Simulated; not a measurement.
HgI₂:
```
CELL_PARAMETERS angstrom
      2.36735    -3.73481     0.00000
      2.36735     3.73481     0.00000
      0.00000     0.00000    13.90812
ATOMIC_POSITIONS crystal
  Hg 0.34612 0.65388 0.99900
  Hg 0.65388 0.34612 0.49900
  I  0.39870 0.60130 0.36658
  I  0.60130 0.39870 0.86658
  I  0.91003 0.08997 0.63114
  I  0.08997 0.91003 0.13114
```

Relaxed with r²SCAN+D4. Special points in fractions of this cell's reciprocal vectors: Γ (0.000, 0.000, 0.000); Y (-0.500, 0.500, 0.000); C0 (-0.350, 0.650, 0.000); Σ0 (0.350, 0.350, 0.000); Z (0.000, 0.000, 0.500); A0 (0.350, 0.350, 0.500); E0 (-0.350, 0.650, 0.500); T (-0.500, 0.500, 0.500); S (0.000, 0.500, 0.000); R (0.000, 0.500, 0.500).

List the band energies nearest the valence-band maximum at these points for r²SCAN+D4 (plane waves, PAW).

In eV from the valence-band maximum; about four levels below and three above (degenerate sets whole), none deeper than 8.9 eV; points with the same levels are listed once.

```csv
k,below,above
Γ,-0.17 -0.17 -0.07 -0.07,2.53 3.54 4.71
Y,-0.67 -0.38 -0.23 -0.23,2.28 2.55 5.25
C0,-0.86 -0.71 -0.70 -0.05,2.64 2.94 5.67
Z,-0.18 -0.18 -0.01 -0.01,3.05 3.05 4.80 4.80
A0,-0.77 -0.77 -0.33 -0.33,2.76 2.76 5.72 5.72
T,-0.42 -0.42 -0.41 -0.41,2.50 2.50 5.33 5.33
S,-0.47 -0.47 -0.30 -0.26,2.58 2.92 4.67
R,-0.59 -0.59 -0.29 -0.29,2.82 2.82 4.72 4.72
```

Space group Cmc2_1. The first step of the workflow began from a Materials Project structure, measured or hypothetical; the Crystallography Open Database files this formula in space group No. 36, but the cells were not matched. Whether it is the stable phase at ambient conditions was not checked. The cell was relaxed with r²SCAN+D4 under the symmetry of its start; its stability against distortions is not shown here. Spin–orbit coupling is left out wherever it is not named.

Potentials: the later of the program's two PAW sets.
